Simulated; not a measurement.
## antiNiAs-structured AcC

Method: PBEsol, scalar-relativistic; no spin polarisation; PAW, 600 eV, Γ-centred 10×10×6 mesh, 0.05 eV Gaussian smearing; PAW files: the program's generated set soft_2.

```
CELL_PARAMETERS angstrom
3.90425 0.00000 0.00000
-1.95213 3.38118 0.00000
0.00000 0.00000 6.39318
ATOMIC_POSITIONS crystal
Ac 0.33333 0.66667 0.25000
Ac 0.66667 0.33333 0.75000
C 0.00000 0.00000 0.00000
C 0.00000 0.00000 0.50000
```

The start was a prototype's sites filled with these elements, not a measured cell.

Cell and atoms are those of this level's equilibrium.

The cell has space group P6_3/mmc (read at 0.01 Å). In it the stress is 0.04, 0.04, -0.08, 0.00, 0.00, 0.00 GPa, so the shape isn't fully relaxed, and the largest force component 0.000 eV/Å. Each change below starts from this cell, without further relaxation. Stress is in GPa, positive in compression, in the order xx, yy, zz, yz, xz, xy; energies are counted from the cell above and are free energies with the smearing's entropy, which match forces and stress in a metal.

Question: What happens when atom 2 (Ac) is moved by 0.02 Å along x?

Answer: The energy changes by 0.9 meV per cell, and the force on it along the shift is -0.095 eV/Å (−F/u = 4.76 eV/Å²). Stress: 0.04, 0.05, -0.08, 0.00, 0.00, -0.03.
```tsv
atom	Fx (eV/Å)	Fy	Fz
Ac1	0.016	0.000	0.000
Ac2	-0.095	0.002	0.000
C3	0.040	-0.001	0.001
C4	0.040	-0.001	-0.001
```

Question: What stress follows from an engineering strain of 2 % in zz, atoms carried along?

Answer: -0.97, -0.97, -3.39, 0.00, 0.00, 0.00 GPa; the energy changes by 18.5 meV per cell.
The change of the stress over the strain gives a clamped-atom stiffness of about 165 GPa for this component, a secant value that lies under the elastic constant in tension and over it in compression, by several per cent for each per cent of strain.
In a harmonic crystal the energy would rise by V(½Cε² − σ₀ε), with σ₀ the stress of the unstrained cell, = 18.3 meV, which matches.

For elements this heavy, spin–orbit coupling would shift levels and gaps; it isn't included here.

Timing: 3 timed runs behind this (PBEsol single point; inputs of 4 atoms) took 3.3 to 19 s of wall time each, on 4 threads of Intel Xeon Platinum 8488C (Sapphire Rapids). Launch command: `dft run input.yaml --threads 4 --pin off --max-ram 4096MiB --backend cpu --events-out ev --progress --plain --runs-dir out`. The hosts were shared with other jobs. The program was a development build.
